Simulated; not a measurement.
# Structure search for LiAgC

Level of theory: DFT PBE, scalar-relativistic, plane waves, PAW. Settings: cutoff 420 eV, Γ-centred meshes spaced at most about 0.3 Å⁻¹, and about 0.25 Å⁻¹ or finer for metals (2π included), Gaussian smearing. No spin polarisation.

Formation energies are uncorrected and refer to the elements' standard structures at the same level.

All energies are static (0 K, no zero-point motion). The comparison covers the computed candidates alone. For metals, differences of a few meV/atom aren't resolved. The reference form of C is held partly by dispersion forces, which this level lacks.

Invented guesses were relaxed alike, and ends that match in structure were merged. ΔE counts from the first row. Coordination counts C atoms around Ag and Li (those within 1.25 times the shortest such distance or 1.15 times the sum of covalent radii; the shortest distance is added where it is long for a bond). The ends were matched against large subsets of the Crystallography Open Database and the Materials Project, so a missing match doesn't prove that a structure is unreported.

```csv
#,reached from,type and space group,atoms,Å³/atom,coordination,ΔE (meV/atom),gap on mesh (eV),in databases
1,random cell,P4/mmm (No. 123),3,13.1,"Li 4, Ag 2",0,0.00,no match
2,"NiTeSe type (P3m1), changed on relaxing",P-6m2 (No. 187),3,12.5,"Li 6 from 2.7 Å, Ag 3",60,0.00,no match
3,YbCuPb type (P6_3/mmc),P6_3/mmc (No. 194),6,12.0,"Li 6 from 2.6 Å, Ag 3",70,0.00,no match
4,BaAgSb type (P6_3/mmc),P6_3/mmc (No. 194),6,11.3,"Li 3, Ag 6",143,0.00,no match
5,CeSiOs type (P4/nmm),P4/nmm (No. 129),6,14.5,"Li 4 from 2.5 Å, Ag 4",175,0.00,no match
6,SrCuSi type (P-6m2),P-6m2 (No. 187),3,12.2,"Li 6 from 2.7 Å, Ag 6 from 2.7 Å",425,0.00,no match
7,random cell,P4/mmm (No. 123),3,16.2,"Li 8 from 3.3 Å, Ag 4",426,0.00,no match
```

The lowest: Space group P4/mmm (No. 123), tetragonal, a = 3.088 Å, c = 4.128 Å. Around Li lie 4 C at 2.18 Å; Ag has 2 C at 2.06 Å, 8 Li at 3.00 Å and 4 Ag at 3.09 Å; C is surrounded by 2 Ag at 2.06 Å and 4 Li at 2.18 Å. Its energy over the elements is +0.97 eV/atom. The separate elements lie lower, so it is unstable against them. An observed structure of this formula, if there is one, may be missing.

```xyz
3
Lattice="3.0881 0.0000 0.0000 0.0000 3.0881 0.0000 0.0000 0.0000 4.1275" Properties=species:S:1:pos:R:3 pbc="T T T"
Li    1.5441    1.5441    2.0638
Ag    0.0000    0.0000    0.0000
C     0.0000    0.0000    2.0638
```

The second: Space group P-6m2 (No. 187), hexagonal, a = 3.762 Å, c = 3.055 Å. Around Li lie 6 Ag at 2.66 Å, 6 C at 2.66 Å and 2 Li at 3.06 Å; Ag has 3 C at 2.17 Å, 6 Li at 2.66 Å and 2 Ag at 3.06 Å; C is surrounded by 3 Ag at 2.17 Å and 6 Li at 2.66 Å. Counting C atoms around Ag and Li, the first has Li 4, Ag 2 and the second has Li 6 from 2.7 Å, Ag 3. Cells relaxed within their symmetry can be saddle points. Some candidate types were left out of the draw beforehand, so a known form may be missing.
